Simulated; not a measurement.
Input, command and steps of a relaxation.

```yaml
crystal:
  lattice:
    - [-2.5545, 2.5545, 2.1245]
    - [2.5545, -2.5545, 2.1245]
    - [2.5545, 2.5545, -2.1245]
  atoms:
    - { symbol: Fe, position: [0.6661, 0.1661, 0.8322], spin: 2.16 }
    - { symbol: Fe, position: [0.1661, 0.3339, 0.5], spin: 2.16 }
    - { symbol: Fe, position: [0.3339, 0.8339, 0.1678], spin: 2.16 }
    - { symbol: Fe, position: [0.8339, 0.6661, 0.5], spin: 2.16 }
    - { symbol: B, position: [0.25, 0.25, 0.0], spin: -0.14 }
    - { symbol: B, position: [0.75, 0.75, 0.0], spin: -0.14 }
basis:
  ecutwfc: 420
kpoints:
  mp_grid: { grid: [6, 6, 6] }
hamiltonian:
  xc: pbe
scf:
  occupations: { method: gaussian, width: 0.1 }
  lower_state_search: "off"
output:
  forces: true
  stress: true
  eigenvalues: true
  populations: true
magnetization:
  spin_polarized: true
relax:
  adjacent_minimum: "off"
  f_tol: 0.04
  max_steps: 70
  cell: { stress_tol: 0.4 }
```

```bash
dft run input.yaml --threads 1 --pin off --max-ram 2560MiB --backend cpu --events-out ev --progress --plain --runs-dir out
```

All numbers below come from an electronic-structure code, DFT PBE, scalar-relativistic, plane waves, PAW.

Of 4 frames 4 are shown, positions in Å and forces in eV/Å; the SCF threshold varies from step to step. Steps run on the plane waves of an earlier cell, with a Pulay correction in the pressure. The basis is chosen afresh for the last frame, the zero of the energies, and at times for earlier ones too; energy and pressure step there, also at an unchanged geometry.

```xyz
6
Lattice="-2.5545 2.5545 2.1245 2.5545 -2.5545 2.1245 2.5545 2.5545 -2.1245" Properties=species:S:1:pos:R:3:forces:R:3 pbc="T T T" step=1 free_energy_over_end_meV_per_atom=5.22 pressure_GPa=-6.19
Fe    0.8486    3.4031    0.0000    0.0893    0.0893    0.0000
Fe    1.7059    0.8486    0.0000   -0.0893    0.0893    0.0000
Fe    1.7059   -0.8486    2.1245   -0.0893   -0.0893    0.0000
Fe    0.8486    1.7059    2.1245    0.0893   -0.0893    0.0000
B     0.0000    0.0000    1.0622    0.0000    0.0000    0.0000
B     0.0000    0.0000    3.1867    0.0000    0.0000    0.0000
6
Lattice="-2.5387 2.5387 2.1212 2.5387 -2.5387 2.1212 2.5387 2.5387 -2.1212" Properties=species:S:1:pos:R:3:forces:R:3 pbc="T T T" step=2 free_energy_over_end_meV_per_atom=0.99 pressure_GPa=-2.87
Fe    0.8449    3.3836    0.0000    0.0524    0.0524    0.0000
Fe    1.6939    0.8449    0.0000   -0.0524    0.0524    0.0000
Fe    1.6939   -0.8449    2.1212   -0.0524   -0.0524    0.0000
Fe    0.8449    1.6939    2.1212    0.0524   -0.0524    0.0000
B     0.0000    0.0000    1.0606    0.0000    0.0000    0.0000
B     0.0000    0.0000    3.1817    0.0000    0.0000    0.0000
6
Lattice="-2.5249 2.5249 2.1190 2.5249 -2.5249 2.1190 2.5249 2.5249 -2.1190" Properties=species:S:1:pos:R:3:forces:R:3 pbc="T T T" step=3 free_energy_over_end_meV_per_atom=-0.20 pressure_GPa=0.17
Fe    0.8423    3.3672    0.0000    0.0070    0.0070    0.0000
Fe    1.6826    0.8423    0.0000   -0.0070    0.0070    0.0000
Fe    1.6826   -0.8423    2.1190   -0.0070   -0.0070    0.0000
Fe    0.8423    1.6826    2.1190    0.0070   -0.0070    0.0000
B     0.0000    0.0000    1.0595    0.0000    0.0000    0.0000
B     0.0000    0.0000    3.1785    0.0000    0.0000    0.0000
6
Lattice="-2.5249 2.5249 2.1190 2.5249 -2.5249 2.1190 2.5249 2.5249 -2.1190" Properties=species:S:1:pos:R:3:forces:R:3 pbc="T T T" step=4 free_energy_over_end_meV_per_atom=0.00 pressure_GPa=0.16
Fe    0.8423    3.3672    0.0000    0.0071    0.0071    0.0000
Fe    1.6826    0.8423    0.0000   -0.0071    0.0071    0.0000
Fe    1.6826   -0.8423    2.1190   -0.0071   -0.0071    0.0000
Fe    0.8423    1.6826    2.1190    0.0071   -0.0071    0.0000
B     0.0000    0.0000    1.0595    0.0000    0.0000    0.0000
B     0.0000    0.0000    3.1785    0.0000    0.0000    0.0000
```

Time: 27 s on 1 thread of Intel(R) Xeon(R) Platinum 8488C (Sapphire Rapids), on a shared host, peak memory 0.49 GiB.

The k mesh is coarse. Only parallel moments were tried here.